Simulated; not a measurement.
PRu:
```yaml
crystal:
  lattice:
    - [2.91538, 0.00000, 0.00000]
    - [0.00000, 2.91538, 0.00000]
    - [0.00000, 0.00000, 2.91538]
  atoms:
    - { symbol: Ru, position: [0.00000, 0.00000, 0.00000] }
    - { symbol: P, position: [0.50000, 0.50000, 0.50000] }
```

Relaxed with PBEsol. Special points in fractions of this cell's reciprocal vectors: Γ (0.000, 0.000, 0.000); X (0.000, 0.500, 0.000); M (0.500, 0.500, 0.000); R (0.500, 0.500, 0.500).

### Question
List the band energies nearest the Fermi level at these points for the unnamed program at the PBEsol level (PAW).

### Answer
In eV from the Fermi level; about four levels below and three above (degenerate sets whole), none deeper than 8.9 eV; … stands for higher levels left out; points with the same levels are listed once.

| k | below | above |
|---|---|---|
| Γ | -1.40 -1.40 -1.40 -0.13 -0.13 -0.13 | 7.55 … |
| X | -4.60 -4.36 -4.36 -1.04 | 0.41 4.75 5.51 5.51 |
| M | -6.01 -6.01 -5.00 -2.98 -2.98 | 0.19 0.69 2.22 |
| R | -8.33 -8.33 -8.33 -8.10 | 0.30 0.30 2.26 2.26 2.26 |

Space group Pm-3m (CsCl type). The cell is a constructed one: a structure type filled with these elements; neither database checked (COD, Materials Project) lists it. Whether it is the stable phase at ambient conditions was not checked. Symmetry was held in the PBEsol relaxation; its stability against distortions is not shown here. No spin polarisation was allowed. Scalar-relativistic: spin–orbit coupling is off unless named, which matters more the heavier the elements.

Potentials: the earlier of the program's two PAW sets. The files were generated under PBE; for other functionals the program regenerates the frozen cores, and for LDA and PBEsol the local potential too.
